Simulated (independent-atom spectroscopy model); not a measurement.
**Microprobe k-ratios of NaSrPO₄**

Material: NaSrPO₄, density 3.564 g/cm³ (from a DFT-relaxed cell). Simulated microprobe data: single-scattering Monte Carlo (8000 tracks, Dirac elastic cross sections, Joy-Luo stopping), k-ratios against notional pure-element standards, absorption on the way out, no fluorescence or Coster-Kronig feeding. H to Be give no line. Absorption of lines under 1 keV comes from tables that are poor there, so their k-ratios are uncertain by tens of per cent; lines near an edge of the matrix are ill-defined too.

Input settings:

```yaml
task: "epma"
elements: ["Na", "Sr", "P", "O"]
counts: [1, 1, 1, 4]
density: 3.564   # g/cm^3
beam_energy: 15.0   # keV
take_off_angle: 40   # deg
```

Beam 15 keV at normal incidence, take-off angle 40°.

| line | mass share (%) | k-ratio | k / mass fraction | escaping fraction | mean depth (nm) |
| --- | --- | --- | --- | --- | --- |
| Na Kα | 11.2 | 0.0675 | 0.60 | 0.48 | 530 |
| Sr Lα | 42.6 | 0.356 | 0.84 | 0.78 | 500 |
| P Kα | 15.1 | 0.103 | 0.68 | 0.62 | 500 |
| O Kα | 31.1 | 0.111 | 0.36 | 0.21 | 550 |

Run: 0.75 s of CPU time on 1 thread of Intel(R) Xeon(R) Processor @ 2.60GHz (shared host), peak memory 0.87 GiB. The time includes the standards where they had not yet been cached.
